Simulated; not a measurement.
CsSnBr₃ (cubic perovskite)

```
CsSnBr3
1.0
    5.89642     0.00000     0.00000
    0.00000     5.89642     0.00000
    0.00000     0.00000     5.89642
Cs Sn Br
1 1 3
Direct
  0.00000   0.00000   0.00000
  0.50000   0.50000   0.50000
  0.00000   0.50000   0.50000
  0.50000   0.50000   0.00000
  0.50000   0.00000   0.50000
```

Equation-of-state scan: isotropic scaling of the cell above, V₀ being its volume. Symmetry pins the atoms to their sites.

Level of theory: PBE (plane waves to 420 eV, PAW, scalar-relativistic). k mesh 6×6×6 (Γ-centred), Fermi-Dirac smearing 0.05 eV. Energies are smeared free energies. CsSnBr3 was placed on the cubic-perovskite prototype, the structure it takes at about room temperature and above; on cooling it distorts to lower symmetry. CsSnBr3 was relaxed with its symmetry unable to fall. ΔE is measured from the relaxed starting cell.

```json
[
 {"V (Å³/atom)": "34.441", "ΔE (meV/atom)": "86.6"},
 {"V (Å³/atom)": "35.753", "ΔE (meV/atom)": "51.9"},
 {"V (Å³/atom)": "37.065", "ΔE (meV/atom)": "27.4"},
 {"V (Å³/atom)": "38.377", "ΔE (meV/atom)": "11.5"},
 {"V (Å³/atom)": "39.689", "ΔE (meV/atom)": "2.7"},
 {"V (Å³/atom)": "41.001", "ΔE (meV/atom)": "0.0"},
 {"V (Å³/atom)": "42.313", "ΔE (meV/atom)": "2.4"},
 {"V (Å³/atom)": "43.625", "ΔE (meV/atom)": "9.0"},
 {"V (Å³/atom)": "44.937", "ΔE (meV/atom)": "19.2"},
 {"V (Å³/atom)": "46.249", "ΔE (meV/atom)": "32.3"},
 {"V (Å³/atom)": "47.561", "ΔE (meV/atom)": "47.9"}
]
```

**Question.** What is the fitted pressure derivative B₀′?

**Answer.** 4.5.

**Question.** What bulk modulus B₀ follows from a third-order Birch-Murnaghan fit?

**Answer.** 19.2 GPa. Check by three points about V = 41.001 Å³/atom, step 1.312: d²E/dV² ≈ (2.7 − 2·0.0 + 2.4) meV / 1.312² = 0.00296 eV/Å⁶, and V·d²E/dV² × 160.2 = 19.5 GPa.

(Under strain, the slope of the energy per volume gives the stress and its curvature an elastic modulus.)
